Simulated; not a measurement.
## AcSe, relaxed from a wurtzite start to space group P6_3/mmc (read at 0.02 Å)

Method: PBEsol, scalar-relativistic; no spin polarisation; PAW, 600 eV, 8×8×6 k-mesh, Gaussian smearing of 0.05 eV. The datasets are the program's generated set soft_2.

```yaml
crystal:
  lattice:
    - [5.27104, 0.00000, 0.00000]
    - [-2.63552, 4.56486, 0.00000]
    - [0.00000, 0.00000, 6.18604]
  atoms:
    - { symbol: Ac, position: [0.66667, 0.33333, 0.06260] }
    - { symbol: Ac, position: [0.33333, 0.66667, 0.56260] }
    - { symbol: Se, position: [0.66667, 0.33333, 0.56260] }
    - { symbol: Se, position: [0.33333, 0.66667, 0.06260] }
```

The structure was built from a prototype; whether the compound forms in it isn't claimed.

The run above is the reference. The same cell was run again with other input settings; several of them aren't fit for production, so the rows show the settings' effect and aren't properties of the material.

```tsv
keys changed	outcome	ΔE (meV/atom)	P (GPa)	gap on the mesh (eV)	cell moment (μB)	largest force component (eV/Å)	SCF iterations	rough core-seconds	new warnings
none (reference)	converged	0.0	0.0	metal	–	0.000	–	–	–
accuracy: "medium"; hamiltonian.hubbard: {"sites": [{"species": "Ac", "l": "f", "u_eff": 5.0}], "double_counting": "amf"}	converged	–	0.0	metal	–	0.000	10	110	filled band counts differ across k points
```

ΔE is the energy with the smearing extrapolated to zero. It is left out where the change alters the Hamiltonian or the spin treatment. The varied runs start from atomic densities (corrected by the program's trained start where that serves), with the default search for lower states unless a row changes it.

(1) What happens with these changes: basis.xc_grid: 2; kpoints.mp_grid.grid: [8, 8, 6] → [5, 5, 4]; hamiltonian.hubbard: {"sites": [{"species": "Ac", "l": "f", "u_eff": 5.0}], "double_counting": "fll"}?

Answer:

(1) outcome converged, P (GPa) 2.0, gap on the mesh (eV) metal, largest force component (eV/Å) 0.000, SCF iterations 10, rough core-seconds 30, new warnings filled band counts differ across k points.

Of the reference: No spin–orbit coupling, a notable omission for heavy elements.

Hardware used for the timed runs behind this: 4 threads of Arm Neoverse N1. The hosts were shared with other jobs. The program was a development build.
